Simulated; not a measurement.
CuI:
```xyz
6
Lattice="4.1905 0.0000 0.0000 -2.0953 3.6291 0.0000 0.0000 0.0000 9.7241" Properties=species:S:1:pos:R:3 pbc="T T T"
Cu     1.0473     1.8139     4.8620
Cu     2.0960     0.0000     8.1034
Cu    -1.0480     1.8152     1.6207
I      1.0476     1.8145     0.0000
I      2.0953     0.0000     3.2414
I     -1.0477     1.8146     6.4827
```

This is the r²SCAN+D4-relaxed structure.

Task: All from plane-wave PAW r²SCAN+D4, unless another level is named. Predict the Bader charges.

Result: Cu +0.39, I -0.39 e.

Space group P6_422. The start of the workflow was typed in or built on a structure type; neither database checked (COD, Materials Project) lists it. It is not the phase usual at ambient conditions (space group No. 216). The r²SCAN+D4 relaxation kept the P3_121 symmetry of its start and ended very close to the higher P6_422; its stability against distortions is not shown here. The workflow began spin-polarised and lost its moments. The volume moved by -31 % from the start of the relaxation. Spin–orbit coupling is left out wherever it is not named.

Potentials: the later of the program's two PAW sets.
